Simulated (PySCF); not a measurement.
# C2H5Te+ cation (charge +1, singlet; connectivity [CH2][Te]C, charge not written in the SMILES): properties at several levels of theory

**Molecular properties.** Highest occupied level: -14.71 eV (M06-2X/def2-TZVPD, PySCF) [1]. Highest occupied level: -12.74 eV (PBE/def2-TZVPD, PySCF) [1]. Highest occupied level: -12.96 eV (r2SCAN/def2-TZVPD, PySCF) [1]. Orbital gap: 6.70 eV (M06-2X/def2-TZVPD, PySCF) [1]. Orbital gap: 3.09 eV (PBE/def2-TZVPD, PySCF) [1]. Orbital gap: 3.38 eV (r2SCAN/def2-TZVPD, PySCF) [1].

[1] gas phase, geometry B3LYP-D3(BJ)/def2-SVP.

Levels differ between rows, so values are not all on one footing.
